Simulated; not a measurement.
A run. Input:

Input:
```yaml
crystal:
  lattice:
    - [4.0922992575, 0.0, 0.0]
    - [0.0, 4.1336356137, 0.0]
    - [0.0, 0.0, 33.0]
  periodic: [true, true, false]
  atoms:
    - { symbol: O, position: [0.0, 0.0, 0.5] }
    - { symbol: Nb, position: [0.5, 0.0, 0.5] }
    - { symbol: Nb, position: [0.0, 0.5, 0.5] }
    - { symbol: Se, position: [0.5, 0.5, 0.5545347799] }
    - { symbol: Se, position: [0.5, 0.5, 0.4454652201] }
kpoints:
  mp_grid: { grid: [14, 14, 1] }
basis: { xc_grid: 2 }
hamiltonian:
  xc: pbe
  pseudopotentials: { kind: paw }
scf:
  occupations: { method: gaussian, width: 0.05 }
relax:
  f_tol: 0.005
  max_steps: 150
output:
  eigenvalues: true
  stress: true
  write_potential: true
  volumetric_format: []
```

Output (shortened):

```
WARN output.stress: scf.convergence.dr2_threshold = 2.5e-8 eV (the default of a walk held to its f_tol) is looser than the 5e-10 eV advised for a printed …
Pseudopotential: O, paw, valence charge 6
Pseudopotential: Nb, paw, valence charge 13
Pseudopotential: Se, paw, valence charge 16
Functional definition: PBE
Crystal: 5 atoms, lattice volume = 558.230 Å³
Basis set: ecut = 420 eV, 10911 PW (Γ), exchange–correlation on 60×60×450 points (8 copies of the dense FFT grid, shifted against one another)
Bands: 39, of which v1, the nominal top of the filled ones, is band 32 counted from 1 (31 counted from 0)
Symmetry: 8 space group operations
Space group: Pmmm (ITA 47), of the structure as read, at distance tolerance 8.2e-5 Å
k-points: 64 of 196
SCF iter   1: F=—  HF=-20613.528845 eV  |F-HF|=—  |Δ(HF+E_count)|=         —  Δρ=2.80e-3  dr2=1.51e-1  ethr=1.77e-3  ⟨swp⟩=14.0  Hψ=15256  notcnv=0
preconditioner: auto → LDOS
SCF iter   2: F=—  HF=-20613.519622 eV  |F-HF|=—  |Δ(HF+E_count)|=   9.22e-3  Δρ=1.86e-3  dr2=5.54e-2  ethr=2.37e-4  ⟨swp⟩=4.6  Hψ=6343  notcnv=0  defer=96
SCF iter   3: F=—  HF=-20613.509292 eV  |F-HF|=—  |Δ(HF+E_count)|=   1.03e-2  Δρ=3.84e-4  dr2=1.65e-3  ethr=8.66e-5  ⟨swp⟩=3.0  Hψ=4490  notcnv=0  defer=96
SCF iter   4: F=—  HF=-20613.509328 eV  |F-HF|=—  |Δ(HF+E_count)|=   3.59e-5  Δρ=1.08e-4  dr2=6.70e-5  ethr=2.58e-6  ⟨swp⟩=3.9  Hψ=5174  notcnv=0  defer=96
SCF iter   5: F=—  HF=-20613.509505 eV  |F-HF|=—  |Δ(HF+E_count)|=   1.78e-4  Δρ=3.33e-5  dr2=6.26e-6  ethr=1.05e-7  ⟨swp⟩=3.7  Hψ=5820  notcnv=0  defer=96
iter 6 did not close the SCF: its close was put off until two iterations running show no level that it waits for move by more than its bar …
SCF iter   6: F=-20613.509512 eV  HF=-20613.509511 eV  |F-HF|=6.53e-7  |Δ(HF+E_count)|=   6.03e-6  Δρ=8.42e-6  dr2=5.40e-7  ethr=9.77e-10  ⟨swp⟩=29.3  Hψ=33731  notcnv=0
iter 7 did not close the SCF: its close was put off until two iterations running show no level that it waits for move by more than its bar …
SCF iter   7: F=-20613.509512 eV  HF=-20613.509512 eV  |F-HF|=1.10e-7  |Δ(HF+E_count)|=   8.62e-7  Δρ=1.59e-6  dr2=1.07e-8  ethr=8.43e-10  ⟨swp⟩=14.4  Hψ=24721  notcnv=0
SCF iter   8: F=-20613.509512 eV  HF=-20613.509512 eV  |F-HF|=2.25e-8  |Δ(HF+E_count)|=   9.54e-8  Δρ=4.58e-7  dr2=7.25e-10  ethr=1.68e-11  ⟨swp⟩=11.3  Hψ=20568  notcnv=0
SCF 1 converged in 8 iterations: F = -20613.509512 eV  dr2 = 7.25e-10
relax step   1: F+E_penalty+E_count = -20613.50951220 eV  Δ(F+E_penalty+E_count) = +0.000e0 eV  max|allowed force component| = 1.022e-1 eV/Å  Δτ_max = 0.0000 Å  (8 SCF iters, dr2 threshold 6.25e-7 eV, accepted)
Crystal: 5 atoms, lattice volume = 558.230 Å³
iter 1 solved again at ethr=4.89e-6 eV; its pass at ethr=3.10e-3 eV (dr2=3.13e-3 eV) is discarded
SCF iter   1: F=—  HF=-20613.507600 eV  |F-HF|=—  |Δ(HF+E_count)|=         —  Δρ=5.24e-4  dr2=2.72e-3  ethr=4.89e-6  ⟨swp⟩=3.0  Hψ=8156  notcnv=0  defer=91
preconditioner: auto → LDOS
SCF iter   2: F=—  HF=-20613.507168 eV  |F-HF|=—  |Δ(HF+E_count)|=   4.32e-4  Δρ=2.04e-4  dr2=3.55e-4  ethr=4.25e-6  ⟨swp⟩=3.0  Hψ=3847  notcnv=0  defer=91
SCF iter   3: F=—  HF=-20613.507277 eV  |F-HF|=—  |Δ(HF+E_count)|=   1.08e-4  Δρ=7.81e-5  dr2=8.91e-5  ethr=5.55e-7  ⟨swp⟩=4.9  Hψ=6454  notcnv=0  defer=91
SCF iter   4: F=—  HF=-20613.507264 eV  |F-HF|=—  |Δ(HF+E_count)|=   1.28e-5  Δρ=2.48e-5  dr2=7.83e-6  ethr=1.39e-7  ⟨swp⟩=3.1  Hψ=3944  notcnv=0  defer=91
SCF iter   5: F=-20613.507265 eV  HF=-20613.507265 eV  |F-HF|=3.93e-7  |Δ(HF+E_count)|=   5.38e-7  Δρ=6.71e-6  dr2=4.04e-7  ethr=1.02e-9  ⟨swp⟩=25.2  Hψ=31403  notcnv=0
SCF 2 converged in 5 iterations: F = -20613.507265 eV  dr2 = 4.04e-7
relax step   2: F+E_penalty+E_count = -20613.50726492 eV  Δ(F+E_penalty+E_count) = +2.247e-3 eV  max|allowed force component| = 1.829e-1 eV/Å  Δτ_max = 0.0276 Å  (5 SCF iters, dr2 threshold 6.53e-7 eV, rejected (line search))
Crystal: 5 atoms, lattice volume = 558.230 Å³
SCF iter   1: F=—  HF=-20613.510600 eV  |F-HF|=—  |Δ(HF+E_count)|=         —  Δρ=3.33e-4  dr2=1.01e-3  ethr=1.75e-5  ⟨swp⟩=3.0  Hψ=4960  notcnv=0  defer=94
preconditioner: auto → LDOS
SCF iter   2: F=—  HF=-20613.510390 eV  |F-HF|=—  |Δ(HF+E_count)|=   2.10e-4  Δρ=1.24e-4  dr2=1.07e-4  ethr=1.58e-6  ⟨swp⟩=3.3  Hψ=4590  notcnv=0  defer=94
SCF iter   3: F=—  HF=-20613.510402 eV  |F-HF|=—  |Δ(HF+E_count)|=   1.19e-5  Δρ=4.95e-5  dr2=3.10e-5  ethr=1.67e-7  ⟨swp⟩=3.9  Hψ=5863  notcnv=0  defer=94
SCF iter   4: F=—  HF=-20613.510519 eV  |F-HF|=—  |Δ(HF+E_count)|=   1.17e-4  Δρ=1.65e-5  dr2=2.58e-6  ethr=4.84e-8  ⟨swp⟩=3.8  Hψ=5651  notcnv=0  defer=94
SCF iter   5: F=—  HF=-20613.510520 eV  |F-HF|=—  |Δ(HF+E_count)|=   6.25e-7  Δρ=4.79e-6  dr2=1.57e-7  ethr=4.02e-9  ⟨swp⟩=3.0  Hψ=4723  notcnv=0  defer=94
SCF iter   6: F=-20613.510520 eV  HF=-20613.510520 eV  |F-HF|=5.16e-8  |Δ(HF+E_count)|=   2.05e-7  Δρ=1.47e-6  dr2=8.77e-9  ethr=1.56e-10  ⟨swp⟩=25.1  Hψ=26440  notcnv=0
SCF 3 converged in 6 iterations: F = -20613.510520 eV  dr2 = 8.77e-9
relax step   3: F+E_penalty+E_count = -20613.51051980 eV  Δ(F+E_penalty+E_count) = -1.008e-3 eV  max|allowed force component| = 3.491e-4 eV/Å  Δτ_max = 0.0099 Å  (6 SCF iters, accepted)
WARN: The output density's exchange-correlation potential varies sharply where the density is thin …
the relaxation is at rest under the 8 symmetry operations that the run kept from its start: a minimum is not shown …
SCF converged after 6 iterations
Free energy (F): -20613.510520 eV
Harris-Foulkes:  -20613.510520 eV  (|F-HF|=5.16e-8)
Internal energy: -20613.505974 eV  (E = F + TS)
E sigma→0 (E₀):  -20613.508247 eV
Entropy (-TS):   -0.004546 eV (-0.909 meV/atom)
Fermi energy:    -4.757442 eV
--- Per-component energies (eV) ---
  E_band       = -2050.271503
  E_kinetic    = 1202.037200
  E_local      = -153716.307729  (includes V_loc(G=0)·N_el)
  E_nonlocal   = -903.430598
  E_hartree    = 75948.203967
  E_xc         = -632.512868
  E_vxc        = -715.419157  (∫ρ·V_xc dr)
  E_paw        = -10128.088468  (= ΣΔE_a)
  E_vpaw       = 186.450130  (= ΣTr[D̂ρ^β])
  E_aug_tail   = 0.001381  (compensation charges beyond the density's cutoff)
  E_ewald      = 67616.591142
  E_smearing   = -0.004546  (= −TS)
  E_closure    = 0.000000  (closes the sum)
  Σ components = -20613.510520   (vs F -20613.510520, Δ=0.00e0)
  [band-id]    e_kinetic+e_local+e_nonlocal+2·e_hartree+e_vxc+e_vpaw+e_augmentation_tail = -2050.260840   (vs E_band -2050.271503, Δ=1.07e-2)
--- Forces (eV/Å), atoms counted from 1 ---
  atom   1  O      0.00000000     0.00000000     0.00000000
  atom   2  Nb     0.00000000     0.00000000     0.00000000
  atom   3  Nb     0.00000000     0.00000000     0.00000000
  atom   4  Se     0.00000000     0.00000000    -0.00034909
  atom   5  Se     0.00000000     0.00000000     0.00034909
  max |Σ_I F_I| component: 0.0 eV/Å
--- 2D stress c σ (N/m, compression-positive) ---
        1.786186       0.000000       0.000000
        0.000000       0.228281       0.000000
        0.000000       0.000000       0.000000
  P = ½ c Tr σ = 1.0072 N/m
--- Band table (eV; the first three rows and the last of 64) ---
  k-point 0: bands = ["-60.6324", "-60.4437", "-52.6158", "-52.6154", "-52.6121", "-52.6121", "-52.5976", "-52.5972", "-52.5951", "-52.5947", "-52.5855", "-52.5847", "-37.1445", "-37.1380", "-36.7781", "-36.5694", "-36.2377", "-36.2306", "-26.2262", …
  k-point 1: bands = ["-60.6300", "-60.4460", "-52.6158", "-52.6154", "-52.6121", "-52.6121", "-52.5975", "-52.5972", "-52.5951", "-52.5947", "-52.5855", "-52.5847", "-37.1376", "-37.1369", "-36.7753", "-36.5718", "-36.2455", "-36.2423", "-26.1861", …
  k-point 2: bands = ["-60.6229", "-60.4529", "-52.6157", "-52.6154", "-52.6121", "-52.6121", "-52.5975", "-52.5972", "-52.5951", "-52.5947", "-52.5855", "-52.5847", "-37.1337", "-37.1174", "-36.7669", "-36.5789", "-36.2753", "-36.2683", "-26.0721", …
  k-point 63: bands = ["-60.5375", "-60.5336", "-52.6155", "-52.6154", "-52.6122", "-52.6122", "-52.5973", "-52.5970", "-52.5949", "-52.5945", "-52.5854", "-52.5847", "-37.7552", "-36.9203", "-36.6636", "-36.6623", "-36.4010", "-35.9933", "-24.4683", …
--- Relaxed structure (3 steps of the walk, 2 accepted, 0 SCFs on fresh bases) ---
  F+E_penalty+E_count = -20613.51051980 eV   max|allowed force component| = 3.491e-4 eV/Å
  cell:  # Å, volume = 558.2304 Å³
    - [4.0922992575, 0.0, 0.0]
    - [0.0, 4.1336356137, 0.0]
    - [0.0, 0.0, 33.0]
  atoms:
    - { symbol: O, position: [0.0, 0.0, 0.5000000000000001] }
    - { symbol: Nb, position: [0.5, 0.0, 0.5000000000000001] }
    - { symbol: Nb, position: [0.0, 0.5, 0.5000000000000001] }
    - { symbol: Se, position: [0.5, 0.5, 0.554834555688899] }
    - { symbol: Se, position: [0.5, 0.5, 0.4451654443111012] }
```

Cost: roughly 7 core-minutes on shared cores.

This run is a variant of the relaxed cell: strain -1 % along x, +0 % along y, atoms relaxed.

The layer was typed in or built on a layer type; whether it exists free-standing was not checked. The strain lowers the square layer's symmetry from P4/mmm to Pmmm; the strained cell was then held fixed and the atoms relaxed within Pmmm. The run has no spin polarisation, so magnetic order was not tried. The unstrained layer, also without spin, has an unstable mode at Γ (108i cm⁻¹), so the structure here may be a saddle point, not a minimum.

Potentials: the later of the program's two PAW sets.

The program is a plane-wave DFT code.
